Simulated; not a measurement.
A geometry of AlFe away from equilibrium: the start of the relaxation of a generated trial cell of AlFe in the AFLOW prototype AB_oP8_62_c_c (B29, as in SnS). These are PBEsol (plane waves to 420 eV, PAW, scalar-relativistic) values and carry that method's errors. Γ-centred k-mesh 4×10×10 on the run's cell (coarser than for final values), Fermi–Dirac smearing 0.05 eV.

```xyz
8
Lattice="8.7427 0.0000 0.0000 0.0000 3.1139 0.0000 0.0000 0.0000 3.3853" Properties=species:S:1:pos:R:3:forces:R:3 pbc="T T T" free_energy=-19886.840 pressure_GPa=37.1
Al     5.4150     0.7785     1.2884   -4.6617    0.0000    4.0133
Al     1.0436     0.7785     0.4042   -4.6617    0.0000   -4.0133
Al     3.3277     2.3354     2.0968    4.6617    0.0000   -4.0133
Al     7.6991     2.3354     2.9811    4.6617    0.0000    4.0133
Fe     3.0661     0.7785     0.0680    3.3580    0.0000    3.7509
Fe     7.4374     0.7785     1.6246    3.3580    0.0000   -3.7509
Fe     5.6766     2.3354     3.3172   -3.3580    0.0000   -3.7509
Fe     1.3053     2.3354     1.7607   -3.3580    0.0000    3.7509
```

Positions in Å, forces in eV/Å, free energy of the cell in eV (comparable only within this code, potentials and settings). Largest force: 6.15 eV/Å, on Al1, Al2, Al3, Al4 (atoms numbered as listed); the geometry lies 0.99 eV/atom above the end of its relaxation.

Spin-polarised start, with parallel moments on Fe.

Spin state reached: ferromagnetic (net 0.77 μB/atom), from parallel starting moments; other spin orders were not run from this start.

The run could not lose the symmetry of its start, so the end can be a saddle point.

The end of the path is a generated cell of AlFe: the first start was made by placing the elements on the sites of a structure type, and the end was not matched to a known phase here, so it may be hypothetical. Known forms of AlFe include space group No. 221.
